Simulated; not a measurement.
AlB2-type CmNi2

Computed with an electronic-structure code (plane waves, PAW, 420 eV cutoff): PBEsol, scalar-relativistic, collinear spin, Γ-centred 10×10×8 mesh, 0.05 eV Gaussian smearing; PAW files: the program's generated set soft_2.

```
Cm Ni
1.0
     3.95969    0.00000    0.00000
    -1.97984    3.42919    0.00000
     0.00000    0.00000    3.70080
Cm Ni
1 2
Cartesian
  0.0000 0.0000 0.0000
  0.0000 2.2861 1.8504
  1.9798 1.1431 1.8504
```

The cell came from substitution into a structure type; no database entry of this phase was matched, which doesn't show that none exists.

Magnetic state: ferromagnetic, site spin moments Cm 6.63; Ni 0.18 μB.

The cell is relaxed to zero pressure at this level.

Path: Γ–M–K–Γ–A–L–H–A | L–M | H–K, with Γ = (0.000, 0.000, 0.000), M = (0.500, 0.000, 0.000), K = (0.333, 0.333, 0.000), A = (0.000, 0.000, 0.500), L = (0.500, 0.000, 0.500), H = (0.333, 0.333, 0.500) in reciprocal vectors of the calculation's cell.

Question: Is it a metal or an insulator, and if it has a gap, where are the band edges on this path?

Answer: A metal: bands cross the Fermi level.

Levels between -4 and 4 eV from the Fermi level at the path's named points:
```tsv
point	spin	below E_F (eV)	above E_F (eV)
Γ	up	-3.74 -3.16 -3.16 -3.06 -3.06 -2.95 -2.47 -2.47 -2.45 -2.29 -1.54 -1.54 -1.47 -1.47 -1.37 -1.37 -0.99	0.90 0.90 1.41
Γ	down	-3.42 -2.34 -2.34 -2.24 -2.24 -2.14 -2.14 -1.48 -1.15 -1.15	1.06 1.26 1.49 1.49 1.55 1.61 1.61 1.66 1.66 2.17
M	up	-3.94 -3.74 -3.23 -2.89 -2.81 -2.75 -2.55 -2.49 -2.40 -2.23 -2.19 -2.19 -1.84 -1.83 -1.65 -0.96 -0.69	0.04 1.77 2.06 3.48
M	down	-3.63 -3.24 -2.76 -2.68 -2.04 -1.98 -1.95 -1.61 -0.81 -0.70	0.11 0.78 1.17 1.24 1.42 1.44 1.57 1.63 2.47 2.73
K	up	-3.57 -3.57 -2.87 -2.87 -2.84 -2.82 -2.45 -2.45 -2.38 -2.32 -2.32 -2.10 -2.10 -1.85 -1.48 -0.75 -0.29 -0.29 -0.28	3.40 3.40 3.47
K	down	-3.94 -3.23 -3.23 -2.32 -2.10 -2.10 -2.08 -2.08 -1.62 -0.60 -0.54 -0.54 -0.07	1.21 1.21 1.29 1.45 1.51 1.51 1.64
A	up	-3.05 -3.05 -3.03 -3.03 -2.86 -2.74 -2.74 -2.65 -2.33 -2.33 -2.29 -2.11 -2.11 -1.09 -0.96 -0.96 -0.92	3.48 3.48 3.67 3.67
A	down	-3.46 -2.81 -2.81 -2.71 -2.71 -2.10 -2.10 -1.45 -0.86 -0.86 -0.73	0.83 0.96 0.96 1.35 1.56 1.57 1.57
L	up	-3.64 -3.42 -2.98 -2.95 -2.54 -2.51 -2.51 -2.40 -2.38 -2.35 -1.91 -1.64 -1.55 -1.29 -1.03 -0.70 -0.40 -0.19 -0.19	0.23 2.05
L	down	-3.14 -3.10 -2.75 -2.38 -1.43 -1.43 -1.16 -0.84 -0.75 -0.32 -0.12	0.36 0.38 1.02 1.21 1.25 1.44 1.50 1.59 2.06 2.92
H	up	-3.90 -3.90 -3.48 -3.36 -2.47 -2.45 -2.40 -2.40 -2.31 -2.31 -2.22 -1.95 -1.95 -1.83 -1.83 -1.07 -1.07 -0.68 -0.30	0.57 0.57 1.78
H	down	-3.49 -3.49 -3.10 -3.06 -1.74 -1.74 -1.51 -1.51 -1.12 -1.12 -0.71 -0.04	0.85 0.85 1.18 1.27 1.52 1.52 1.54 1.81 1.81 2.28
```

Without a U the 5f levels of Cm lie too near the Fermi level, so their share of the states there, and what hangs on it, is overstated. For elements this heavy, spin–orbit coupling would shift levels and gaps; it isn't included here. The run wasn't fully tested for a lower electronic state. Site moments are of spin, integrated over atomic spheres. No antiparallel order was tried.

Cost: the run behind this (3 atoms in its input, 2 SCF iterations) took 30 s of wall time on 4 threads (processor not recorded). Launch command: `dft run input.yaml --threads 4 --pin off --max-ram 4096MiB --backend cpu --events-out ev --progress --plain --runs-dir out`. The program was a development build.
